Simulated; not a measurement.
Tb:
```
Tb
1.0
    3.47352     0.00000     0.00000
   -1.73676     3.00816     0.00000
    0.00000     0.00000     5.55725
Tb
2
Direct
  0.33333   0.66667   0.50000
  0.66667   0.33333   0.00000
```
Starting moments (μB, in the order of the atoms Tb Tb): 6.0 -6.0.

Relaxed with PBEsol. Special points in fractions of this cell's reciprocal vectors: Γ (0.000, 0.000, 0.000); M (0.500, 0.000, 0.000); K (0.333, 0.333, 0.000); A (0.000, 0.000, 0.500); L (0.500, 0.000, 0.500); H (0.333, 0.333, 0.500).

Task: List the band energies nearest the Fermi level at these points for plane-wave PAW PBEsol.

Result: In eV from the Fermi level; about four levels below and three above (degenerate sets whole), none deeper than 8.9 eV; points with the same levels are listed once.

| k | below | above |
|---|---|---|
| Γ ↑ | -3.86 -2.12 -0.13 -0.10 | 0.16 0.16 0.48 0.48 |
| M ↑ | -3.80 -1.78 -1.35 -1.04 | 0.01 0.09 0.18 |
| K ↑ | -1.03 -0.43 -0.17 -0.06 | 0.02 0.14 0.17 |
| A ↑ | -3.38 -3.00 -0.25 -0.13 | 0.18 0.18 0.51 0.51 |
| L ↑ | -3.81 -1.98 -1.83 -0.38 | 0.10 0.10 0.26 |
| H ↑ | -0.48 -0.46 -0.22 -0.08 | 0.17 0.41 0.46 |

Space group P6_3/mmc (hcp (Mg type)). The PBEsol relaxation kept the symmetry of its start, as lowered by the spin order. Magnetic state: antiferromagnetic, chosen from 3 collinear starts compared on coarse meshes (ties went to the first, and starts can fall back to one state), not a proven ground state. Textbook magnetic order: helical, then ferromagnetic on cooling. The 4f shell is in the valence, and the state reached may lie above the lowest one. Other orbital occupations within this spin state were not tried. No Hubbard U is applied, so partly filled, flat 4f bands lie at the Fermi level; in real terbium the 4f levels lie well below and above it. Spin-down levels equal the spin-up ones listed. Point labels and valley counts follow the cell and symmetry of the run, lower than the named group. Spin–orbit coupling is left out wherever it is not named.

Potentials: the later of the program's two PAW sets.
